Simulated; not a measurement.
The slice is one period of a {100} plane through atoms; its size isn't given.

Calculation: PBEsol (plane waves to 420 eV, PAW, scalar-relativistic). Inside the PAW spheres the values are not all-electron values, and peaks at nuclei hang on which shells count as valence.

```
|7899998765544444445567899998|
|9999998765544444445567899999|
|9999987765544444445567789999|
|9999887655444434444556788999|
|9998876654433333334456678899|
|8887766544333333333445667788|
|7777665543332222233345566777|
|6666554433222222222334455666|
|6555544332221111122233445555|
|5555443322211111112223344555|
|5444433322110000011223334444|
|4444433221100000001122334444|
|4444433221100000001122334444|
|4444333221100000001122333444|
|4444433221100000001122334444|
|4444433221100000001122334444|
|5444433322110000011223334444|
|5555443322211111112223344555|
|6555544332221111122233445555|
|6666554433222222222334455666|
|7777665543332222233345566777|
|8887766544333333333445667788|
|9998876654433333334456678899|
|9999887655444434444556788999|
|9999987765544444445567789999|
|9999998765544444445567899999|
|7899998765544444445567899998|
|5799998766554444455667899997|
```
Scale: ten equal steps from -2.92 (start of '0') to 0.07 (end of '9'), in the order '0123456789'. Values: log₁₀ of the valence density in e/Å³. The map has 28 points along u (one character each, u = 0 at the left) and 28 along v (v = 0 in the bottom row). The scale is logarithmic, as a density can span decades between atoms and voids.

```
|xxx#@@@%+:.       .:+%@@@#xx|
|xx+%@@@#+:.       .:+#@@@%+x|
|*#%@@@%#=:         :=#%@@@%#|
|@@@@@@%*=.         .=*%@@@@@|
|@@@@@%#+-.         .-+#%@@@@|
|@@@%%#*=:.         .:=*#%%@@|
|%%##*+=:.           .:=+*##%|
|+++==-:.             .:-==++|
|::::...               ...:::|
|...                       ..|
|                            |
|                            |
|                            |
|                            |
|                            |
|                            |
|                            |
|...                       ..|
|::::...               ...:::|
|+++==-:.             .:-==++|
|%%##*+=:.           .:=+*##%|
|@@@%%#*=:.         .:=*#%%@@|
|@@@@@%#+-.         .-+#%@@@@|
|@@@@@@%*=.         .=*%@@@@@|
|*#%@@@%#=:         :=#%@@@%#|
|xx+%@@@#+:.       .:+#@@@%+x|
|xxx#@@@%+:.       .:+%@@@#xx|
|xxx*@@@%+:.       .:+%@@@*xx|
```
Scale: ten equal steps from 0.00 (start of ' ') to 0.88 (end of '@'), in the order ' .:-=+*#%@'. Values: electron localisation function (ELF). The map has 28 points along u (one character each, u = 0 at the left) and 28 along v (v = 0 in the bottom row). Points within 0.5 Å of a nucleus are blanked (x), as the pseudised field means little there.

Which relaxed crystal do these maps come from?
A. BP (zinc blende)
B. InP (zinc blende)
C. hypothetical VN (zinc blende)
D. hypothetical TlBr (zinc blende)

D, hypothetical TlBr (zinc blende). Atoms on the slice: Br at (0.00, 0.00)

All were relaxed with their symmetry unable to fall. Spin-orbit coupling is left out. TlBr was placed on the zincblende prototype; in this space group it isn't among the measured cells at hand, so it is a hypothetical phase, unless it forms under other conditions; the measured ambient cells at hand have space group No. 221. VN is run without spin polarisation. VN was placed on the zincblende prototype; in this space group it isn't among the measured cells at hand, so it is a hypothetical phase, unless it forms under other conditions; the measured ambient cells at hand have space group No. 225.
